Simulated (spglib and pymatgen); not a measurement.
```cif
data_PtTe2
_chemical_formula_sum 'Te2 Pt1'
_space_group_name_H-M_alt 'P-3m1'
_space_group_IT_number 164
_space_group_name_Hall '-P 3 2"'
_cell_length_a 4.04697
_cell_length_b 4.04697
_cell_length_c 5.47844
_cell_angle_alpha 90.000
_cell_angle_beta 90.000
_cell_angle_gamma 120.000
loop_
_atom_site_label
_atom_site_type_symbol
_atom_site_symmetry_multiplicity
_atom_site_Wyckoff_symbol
_atom_site_fract_x
_atom_site_fract_y
_atom_site_fract_z
_atom_site_occupancy
Te1 Te 2 d 0.33333 0.66667 0.24914 1
Pt1 Pt 1 a 0.00000 0.00000 0.00000 1
```

### Question
How many optical modes are there at Γ, of which symmetry, and which show in IR and Raman spectra?

### Answer
Point group -3m, 3 atoms in the primitive cell, 9 modes. Γ = A1g + Eg + 2A2u + 2Eu. Acoustic: A2u + Eu. IR active: A2u + Eu. Raman active: A1g + Eg. Silent: none. (Labels as in phonopy's character tables, standard setting.)

The structure is the DFT-relaxed one (GGA, GGA+U or r2SCAN) of Materials Project entry mp-399. By spglib and pymatgen, symprec 0.01 Å.
